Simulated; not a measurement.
Rb3FeF6:
```yaml
crystal:
  lattice:
    - [0.00000, 4.54458, 4.54458]
    - [4.54458, 0.00000, 4.54458]
    - [4.54458, 4.54458, 0.00000]
  atoms:
    - { symbol: Rb, position: [0.25000, 0.25000, 0.25000] }
    - { symbol: Rb, position: [0.75000, 0.75000, 0.75000] }
    - { symbol: Rb, position: [0.50000, 0.50000, 0.50000] }
    - { symbol: Fe, position: [0.00000, 0.00000, 0.00000] }
    - { symbol: F, position: [0.78703, 0.21297, 0.21297] }
    - { symbol: F, position: [0.21297, 0.78703, 0.78703] }
    - { symbol: F, position: [0.21297, 0.78703, 0.21297] }
    - { symbol: F, position: [0.78703, 0.21297, 0.78703] }
    - { symbol: F, position: [0.21297, 0.21297, 0.78703] }
    - { symbol: F, position: [0.78703, 0.78703, 0.21297] }
```

Relaxed with r²SCAN. The run started spin-polarised and ended ferromagnetic, with 5 μB per cell. Special points in fractions of this cell's reciprocal vectors: Γ (0.000, 0.000, 0.000); X (0.500, 0.000, 0.500); U (0.625, 0.250, 0.625); K (0.375, 0.375, 0.750); L (0.500, 0.500, 0.500); W (0.500, 0.250, 0.750).

### Question
List the band energies nearest the valence-band maximum at these points for the unnamed program at the r²SCAN level (PAW).

### Answer
In eV from the valence-band maximum; about four levels below and three above (degenerate sets whole), none deeper than 8.9 eV; points with the same levels are listed once.

| k | below | above |
|---|---|---|
| Γ ↑ | -1.96 -1.96 -1.96 -0.25 -0.25 | 5.22 7.76 7.76 |
| X ↑ | -1.98 -1.98 -1.97 -0.29 -0.24 | 7.28 7.83 8.19 |
| U ↑ | -1.99 -1.99 -0.23 -0.11 | 7.54 7.63 8.30 |
| L ↑ | -2.00 -2.00 0.00 0.00 | 7.18 7.30 8.71 8.71 |
| W ↑ | -2.02 -2.02 -1.98 -0.28 -0.08 | 7.64 7.64 8.33 |
| Γ ↓ | -2.05 -2.05 -2.05 -1.75 -1.75 -1.75 | 2.78 2.78 2.78 |
| X ↓ | -2.05 -2.05 -1.96 -1.96 -1.76 | 2.76 2.84 2.84 |
| U ↓ | -2.13 -2.13 -1.91 -1.90 -1.79 | 2.78 2.83 2.83 |
| L ↓ | -2.18 -2.18 -1.83 -1.83 -1.82 | 2.81 2.82 2.82 |
| W ↓ | -2.11 -2.11 -1.96 -1.83 -1.83 | 2.80 2.80 2.84 |

Space group Fm-3m. The first step of the workflow began from a Materials Project structure, measured or hypothetical; the Crystallography Open Database copy checked does not list it. Whether it is the stable phase at ambient conditions was not checked. Symmetry was held in the r²SCAN relaxation; whether a distortion lowers the energy is not shown. The final state is ferromagnetic, chosen from 3 collinear starts compared on coarse meshes (ties went to the first, and starts can fall back to one state), not a proven ground state. Other orbital occupations within this spin state were not tried. No Hubbard U is applied. Scalar-relativistic: spin–orbit coupling is off unless named, which matters more the heavier the elements.

Potentials: the later of the program's two PAW sets.
